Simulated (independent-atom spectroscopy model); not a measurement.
Angle-resolved photoemission from 1.9 nm In on Si

Calculated: angle-resolved photoelectron peak ratio of a uniform film on a substrate, with effective attenuation lengths from TPP-2M inelastic mean free paths (nominal band gaps) corrected for elastic scattering by the single-scattering albedo, Dirac-Hartree-Slater cross sections, magic-angle geometry in the dipole approximation. Angles are from the surface normal. Film In (7.24 g/cm³) on Si (2.33 g/cm³), photon energy 1486.7 eV, peaks In 3d5/2 (film) and Si 2s (substrate).

Attenuation lengths: 1.96 nm for the film peak in the film, 2.42 nm for the substrate peak in the film and 2.75 nm in the substrate.

The ratio is R = R∞·[1 − exp(−d/(L_f cos θ))]/exp(−d/(L_s cos θ)), with L_f and L_s the first two lengths and R∞ = 7.406 the ratio of the bulk signals, which holds the third.

| emission angle (°) | film/substrate ratio |
| --- | --- |
| 0 | 10.1 |
| 10 | 10.3 |
| 20 | 11.0 |
| 30 | 12.4 |
| 40 | 14.8 |
| 45 | 16.8 |
| 50 | 19.6 |
| 55 | 23.8 |
